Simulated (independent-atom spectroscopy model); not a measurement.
X-ray reflectivity of VO₂ / Si

Model calculation of the specular X-ray reflectivity by Parratt recursion with Névot-Croce roughness and Henke factors; no beam divergence or background; θ is the grazing angle of incidence, not 2θ. Photon energy 10000 eV; layers from the top.

| layer | density (g/cm³) | thickness (nm) | roughness of its top (nm) |
| --- | --- | --- | --- |
| VO₂ | 4.02 | 26.1 | 0.95 |
| Si | 2.33 | substrate | 0.39 |

(θ (°), log₁₀ R): (0.080, -0.01), (0.110, -0.02), (0.140, -0.03), (0.170, -0.04), (0.200, -0.07), (0.230, -0.23), (0.260, -1.24), (0.290, -1.15), (0.320, -1.37), (0.350, -2.25), (0.380, -2.02), (0.410, -1.92), (0.440, -2.35), (0.470, -3.13), (0.500, -2.62), (0.530, -2.54), (0.560, -2.94), (0.590, -3.85), (0.620, -3.25), (0.650, -3.05), (0.680, -3.34), (0.710, -4.35), (0.740, -3.95), (0.770, -3.54), (0.800, -3.68), (0.830, -4.42), (0.860, -4.92), (0.890, -4.07), (0.920, -4.02), (0.950, -4.47), (0.980, -6.69), (1.010, -4.67), (1.040, -4.40), (1.070, -4.62), (1.100, -5.45), (1.130, -5.37), (1.160, -4.84), (1.190, -4.85), (1.220, -5.28), (1.250, -5.80), (1.280, -5.31), (1.310, -5.16), (1.340, -5.36), (1.370, -5.79), (1.400, -5.73), (1.430, -5.50), (1.460, -5.54), (1.490, -5.81), (1.520, -5.98), (1.550, -5.84)

The reflectivity stays below one half from 0.26° on. Away from its ends the grid shows 11 minima deeper than 0.02 in log₁₀ R, and log₁₀ R is -5.8 at 1.55°.
